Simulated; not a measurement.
hypothetical PbTe (zinc blende)

```
CELL_PARAMETERS angstrom
      0.00000     3.66774     3.66774
      3.66774     0.00000     3.66774
      3.66774     3.66774     0.00000
ATOMIC_POSITIONS crystal
  Te 0.75000 0.75000 0.75000
  Pb 0.00000 0.00000 0.00000
```

The slice is a {100} plane (indices of the conventional cell) through the point (0.750, 0.750, 0.750) (fractional), spanned by u = [100] and v = [0 1 -1] in vectors of this cell: u (5.19 Å) and v (5.19 Å, at 90° to u). It covers one period; positions are fractions (u, v).

All values below come from PBE (plane waves to 420 eV, PAW, scalar-relativistic). k mesh 8×8×8. Near the nuclei the fields are pseudised (PAW); where an atom keeps semicore shells as valence, they peak there. PbTe was placed on the zincblende prototype; in this space group it isn't among the measured cells at hand, so it is a hypothetical phase, unless it forms under other conditions; the measured ambient cells at hand have space group No. 225. PbTe was relaxed with its symmetry unable to fall. Spin-orbit coupling is left out, though Pb and Te are heavy.

**Question.** Predict the map of the valence electron density on the slice.

**Answer.** 
```
|9999886655554433333322333333445555668899|
|8888776655444433332222223333444455667788|
|7766665555443333222222222233334455556666|
|6655555544443322222222222222334444555555|
|5555444444332222221111112222223344444455|
|4444443333222211111111111111222233334444|
|3333333322221111110000001111112222333333|
|3333332222221111000000000011112222223333|
|3333222222111100000000000000111122222233|
|3322222222111100000000000000111122222222|
|3333222222111100000000000000111122222233|
|3333332222221111000000000011112222223333|
|3333333322221111110000001111112222333333|
|4444443333222211111111111111222233334444|
|5555444444332222221111112222223344444455|
|6655555544443322222222222222334444555555|
|7766665555443333222222222233334455556666|
|8888776655444433332222223333444455667788|
|9999886655554433333322333333445555668899|
|9999887766554433333333333333445566778899|
```
Scale: ten equal steps from -2.54 (start of '0') to 1.24 (end of '9'), in the order '0123456789'. Values: log₁₀ of the valence density in e/Å³. The map has 20 points along u (two characters each, u = 0 at the left) and 20 along v (v = 0 in the bottom row). The scale is logarithmic, as a density can span decades between atoms and voids.
